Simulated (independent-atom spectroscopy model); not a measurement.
**X-ray reflectivity of HfO₂ / SiC**

Model calculation of the specular X-ray reflectivity by Parratt recursion with Névot-Croce roughness and Henke factors; no beam divergence or background; θ is the grazing angle of incidence, not 2θ. Photon energy 10000 eV; layers from the top.

```csv
layer,density (g/cm³),thickness (nm),roughness of its top (nm)
HfO₂,8.69,7.13,0.32
SiC,3.21,substrate,0.17
```

| θ (°) | log₁₀ R |
| --- | --- |
| 0.1 | -0.04 |
| 0.15 | -0.07 |
| 0.2 | -0.12 |
| 0.25 | -0.33 |
| 0.3 | -0.53 |
| 0.35 | -0.78 |
| 0.4 | -1.08 |
| 0.45 | -1.46 |
| 0.5 | -1.94 |
| 0.55 | -2.54 |
| 0.6 | -2.91 |
| 0.65 | -2.71 |
| 0.7 | -2.55 |
| 0.75 | -2.51 |
| 0.8 | -2.57 |
| 0.85 | -2.71 |
| 0.9 | -2.94 |
| 0.95 | -3.28 |
| 1 | -3.77 |
| 1.05 | -4.19 |
| 1.1 | -3.95 |
| 1.15 | -3.67 |
| 1.2 | -3.53 |
| 1.25 | -3.50 |
| 1.3 | -3.55 |
| 1.35 | -3.70 |
| 1.4 | -3.94 |
| 1.45 | -4.32 |
| 1.5 | -4.91 |
| 1.55 | -5.18 |
| 1.6 | -4.69 |
| 1.65 | -4.39 |
| 1.7 | -4.25 |
| 1.75 | -4.23 |
| 1.8 | -4.29 |
| 1.85 | -4.44 |
| 1.9 | -4.70 |
| 1.95 | -5.13 |
| 2 | -5.97 |
| 2.05 | -6.01 |
| 2.1 | -5.31 |
| 2.15 | -5.01 |
| 2.2 | -4.87 |
| 2.25 | -4.85 |
| 2.3 | -4.92 |
| 2.35 | -5.08 |
| 2.4 | -5.35 |
| 2.45 | -5.83 |
| 2.5 | -7.01 |
| 2.55 | -6.57 |

The reflectivity stays below one half from 0.25° on. Away from its ends the grid shows 5 minima deeper than 0.02 in log₁₀ R, and log₁₀ R is -6.6 at 2.55°.
